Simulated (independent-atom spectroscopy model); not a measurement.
Line intensities are computed for a thin foil, without absorption or detector efficiency. Only a fixed set of main lines is modelled (Kα, Kβ; from Sc Lℓ, Lη, Lα, Lβ1-4,6,15, Lγ1-3; from Gd Mα and Mβ, which are rough), and Siegbahn partners within 80 eV are merged at their weighted mean. Lines under 0.5 % are left out. Conditions: 80 keV beam, spectrum up to 20 keV.

**Question.** Every element of the compound shows at least one peak. Which elements are present, and in what ratio?

```csv
energy (keV),relative intensity
0.525,100.0
0.884,1.5
0.907,0.53
1.012,26.7
1.035,10.4
1.107,1.4
1.582,1.1
1.740,45.5
1.806,27.5
1.836,1.3
1.872,11.8
1.943,1.6
3.690,25.1
4.013,3.2
8.631,20.1
9.572,2.8
14.142,11.8
15.832,1.9
```

In this model the signal per atom, relative to the largest, is 0.519 for the peak at 0.525, 0.969 for the peak at 1.012, 1.00 for the peak at 1.806, 0.828 for the peak at 1.740, 0.912 for the peak at 3.690.

**Answer.** SrCaZnSi₂O₇. Assignments: 0.525 O Kα1,2, 0.884 Zn Lℓ, 0.907 Zn Lη, 1.012 Zn Lα1,2, 1.035 Zn Lβ1, 1.107 Zn Lβ3,4, 1.582 Sr Lℓ, 1.740 Si Kα1,2, 1.806 Sr Lα1,2, 1.836 Si Kβ1,3, 1.872 Sr Lβ1, 1.943 Sr Lβ3,4, 3.690 Ca Kα1,2, 4.013 Ca Kβ1,3, 8.631 Zn Kα1,2, 9.572 Zn Kβ1,3, 14.142 Sr Kα1,2, 15.832 Sr Kβ1,3. Intensity over signal per atom gives O 100.0/0.519 ≈ 190, Zn 26.7/0.969 ≈ 28, Sr 27.5/1.00 ≈ 28, Si 45.5/0.828 ≈ 55, Ca 25.1/0.912 ≈ 28, in the ratio 7 : 1 : 1 : 2 : 1.
